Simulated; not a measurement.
Input file for the program:

Input:
```yaml
crystal:
  lattice:
    - [2.2674826432, 1.3091317144, 4.1239171185]
    - [-2.2674826432, 1.3091317144, 4.1239171185]
    - [0.0, -2.6182634289, 4.1239171185]
  atoms:
    - { symbol: Bi, position: [0.2316389776, 0.2316389776, 0.2316389776] }
    - { symbol: Bi, position: [0.7683610224, 0.7683610224, 0.7683610224] }
kpoints:
  mp_grid: { grid: [11, 11, 11] }
  band_path:
    path:
      - [[0.0, 0.0, 0.0], [0.5, 0.5, 0.5], [0.7661509244, 0.2338490756, 0.5]]  # Γ-T-H_2
      - [[0.5, -0.2338490756, 0.2338490756], [0.5, 0.0, 0.0], [0.0, 0.0, 0.0], [0.3669245378, -0.3669245378, 0.0]]  # H_0-L-Γ-S_0
      - [[0.6330754622, 0.0, 0.3669245378], [0.5, 0.0, 0.5], [0.0, 0.0, 0.0]]  # S_2-F-Γ
    npoints: 16
hamiltonian:
  xc: r2scan
  pseudopotentials: { paw: { folder: ./paw }, kind: paw }
scf:
  n_extra_bands: 8
  convergence: { dr2_threshold: 0.0000000001 }
  occupations: { method: gaussian, width: 0.1 }
checkpoint: { write: metal.run }
output:
  forces: true
  stress: true
  eigenvalues: true
  cutoff_correction: 700 eV
  dos:
    e_range: [-15.0, 12.0]
    de: 0.05
    nscf_kmesh: { grid: [17, 17, 17] }
    projected: { site_lists: { cell: [Bi] } }
```

Output (shortened):

```
Pseudopotential: Bi, paw, valence charge 15
Functional definition: r2SCAN
Crystal: 2 atoms, lattice volume = 73.449 Å³
Basis set: ecut = 500 eV, 1857 PW (Γ), exchange–correlation on 144×144×144 points (64 copies of the dense FFT grid, shifted against one another)
Bands: 23, of which v1, the nominal top of the filled ones, is band 15 counted from 1 (14 counted from 0)
Symmetry: 12 space group operations
Space group: R-3m (ITA 166), of the structure as read, at distance tolerance 4.2e-5 Å
k-points: 146 of 1331
iter 1 solved again at ethr=2.90e-4 eV; its pass at ethr=3.10e-3 eV (dr2=8.71e-2 eV) is discarded
SCF iter   1: F=—  HF=-24826.603127 eV  |F-HF|=—  |Δ(HF+E_count)|=         —  Δρ=1.23e-2  dr2=8.84e-2  dr2_τ=4.14e-3  ethr=2.90e-4  ⟨swp⟩=1.6  Hψ=23048  notcnv=0
preconditioner: auto → Kerker (q_TF=auto, 2.350 Å⁻¹)
SCF iter   2: F=—  HF=-24826.649318 eV  |F-HF|=—  |Δ(HF+E_count)|=   4.62e-2  Δρ=8.61e-3  dr2=4.66e-2  dr2_τ=5.97e-4  ethr=2.90e-4  ⟨swp⟩=2.0  Hψ=4420  notcnv=0
SCF iter   3: F=—  HF=-24826.666151 eV  |F-HF|=—  |Δ(HF+E_count)|=   1.68e-2  Δρ=1.19e-3  dr2=2.33e-3  dr2_τ=3.11e-5  ethr=1.55e-4  ⟨swp⟩=3.0  Hψ=6040  notcnv=0
SCF iter   4: F=—  HF=-24826.666347 eV  |F-HF|=—  |Δ(HF+E_count)|=   1.95e-4  Δρ=6.60e-4  dr2=3.40e-4  dr2_τ=8.67e-6  ethr=7.77e-6  ⟨swp⟩=3.0  Hψ=5553  notcnv=0
SCF iter   5: F=—  HF=-24826.666389 eV  |F-HF|=—  |Δ(HF+E_count)|=   4.20e-5  Δρ=1.82e-4  dr2=2.73e-5  dr2_τ=7.25e-7  ethr=1.13e-6  ⟨swp⟩=2.3  Hψ=4411  notcnv=0
SCF iter   6: F=—  HF=-24826.666389 eV  |F-HF|=—  |Δ(HF+E_count)|=   1.67e-7  Δρ=3.12e-5  dr2=6.37e-7  dr2_τ=2.30e-8  ethr=9.10e-8  ⟨swp⟩=3.0  Hψ=5555  notcnv=0
SCF iter   7: F=—  HF=-24826.666394 eV  |F-HF|=—  |Δ(HF+E_count)|=   4.82e-6  Δρ=7.89e-6  dr2=3.77e-8  dr2_τ=1.77e-9  ethr=2.12e-9  ⟨swp⟩=3.0  Hψ=5555  notcnv=0
SCF iter   8: F=—  HF=-24826.666394 eV  |F-HF|=—  |Δ(HF+E_count)|=   2.99e-8  Δρ=2.18e-6  dr2=5.40e-9  dr2_τ=3.91e-11  ethr=1.26e-10  ⟨swp⟩=2.9  Hψ=5506  notcnv=0
SCF iter  11: F=-24826.666394 eV  HF=-24826.666394 eV  |F-HF|=7.28e-12  |Δ(HF+E_count)|=  7.28e-12  Δρ=9.27e-8  dr2=9.03e-12  dr2_τ=1.00e-13  ethr=1.00e-12  ⟨swp⟩=4.0  Hψ=9104  notcnv=0
SCF 1 converged in 11 iterations: F = -24826.666394 eV  dr2 = 9.03e-12
NSCF: frozen V_eff on 115 k-points
NSCF: frozen V_eff on 489 k-points
SCF converged after 11 iterations
Free energy (F): -24826.666394 eV
Harris-Foulkes:  -24826.666394 eV  (|F-HF|=7.28e-12)
Internal energy: -24826.665498 eV  (E = F + TS)
E sigma→0 (E₀):  -24826.665946 eV
Entropy (-TS):   -0.000896 eV (-0.448 meV/atom)
Estimated correction to a cutoff of 700 eV: -0.001170 eV
Fermi energy:    9.112016 eV
--- Per-component energies (eV) ---
  E_band       = -253.899914
  E_kinetic    = 506.553550
  E_local      = -2793.710757  (includes V_loc(G=0)·N_el)
  E_nonlocal   = 816.482712
  E_hartree    = 1044.415766
  E_xc         = -280.103397
  E_vxc        = -281.299272  (∫ρ·V_xc dr)
  E_paw        = -21377.960714  (= ΣΔE_a)
  E_vpaw       = -609.448710  (= ΣTr[D̂ρ^β])
  E_aug_tail   = 0.000278  (compensation charges beyond the density's cutoff)
  E_vtau       = 18.690761  (kinetic-family band-sum trace: ∫τ·v_τ [+ j·A + Jᵃ·Aᵃ] dr)
  E_ewald      = -2744.093659
  E_core_change = 1.750723  (= ΣΔE_core)
  E_smearing   = -0.000896  (= −TS)
  E_closure    = 0.000000  (closes the sum)
  Σ components = -24826.666394   (vs F -24826.666394, Δ=0.00e0)
  [band-id]    e_kinetic+e_local+e_nonlocal+2·e_hartree+e_vxc+e_vpaw+e_augmentation_tail+e_vtau = -253.899906   (vs E_band -253.899914, Δ=7.75e-6)
--- Forces (eV/Å), atoms counted from 1 ---
  atom   1  Bi     0.00000000     0.00000000     0.00000118
  atom   2  Bi     0.00000000     0.00000000    -0.00000118
  max |Σ_I F_I| component: 1.16e-17 eV/Å
--- Stress (GPa, compression-positive) ---
        0.000209       0.000000       0.000000
        0.000000       0.000209       0.000000
        0.000000       0.000000       0.000137
  P = ⅓ Tr σ = 0.0002 GPa (0.002 kbar)
--- Band table (eV; the first three rows and the last of 146) ---
  k-point 0: bands = ["-14.6021", "-14.6021", "-14.4493", "-14.4493", "-14.4270", "-14.2582", "-14.2490", "-14.2490", "-14.1274", "-14.1274", "-4.4195", "1.2678", "7.3296", "7.8569", "7.8569", "11.4050", "11.9849", "11.9849", "15.1923", "15.4561", "15.4561", …
  k-point 1: bands = ["-14.5971", "-14.5945", "-14.4470", "-14.4445", "-14.4233", "-14.2619", "-14.2529", "-14.2511", "-14.1358", "-14.1326", "-4.3397", "1.0946", "7.3816", "7.8028", "7.8318", "11.3629", "11.6349", "11.8372", "14.8183", "15.0295", "15.5101", …
  k-point 2: bands = ["-14.5829", "-14.5724", "-14.4415", "-14.4307", "-14.4117", "-14.2746", "-14.2643", "-14.2556", "-14.1597", "-14.1473", "-4.1028", "0.6170", "7.4293", "7.7703", "7.7924", "10.7687", "11.2790", "11.4603", "14.5282", "15.0658", "15.8458", …
  k-point 145: bands = ["-14.5338", "-14.5321", "-14.4242", "-14.4213", "-14.3980", "-14.2836", "-14.2706", "-14.2689", "-14.2069", "-14.2034", "-3.3386", "-0.9772", "7.0618", "8.1166", "8.8492", "9.7141", "10.3796", "11.4055", "15.9500", "17.4960", …
```

Cost: very roughly 90 core-seconds on shared cores.

Symmetry was held in the r²SCAN relaxation. Scalar-relativistic: spin–orbit coupling is off unless named, which matters more the heavier the elements.

Potentials: the earlier of the program's two PAW sets. The files were generated under PBE; for other functionals the program regenerates the frozen cores, and for LDA and PBEsol the local potential too.

The program is a plane-wave DFT code.
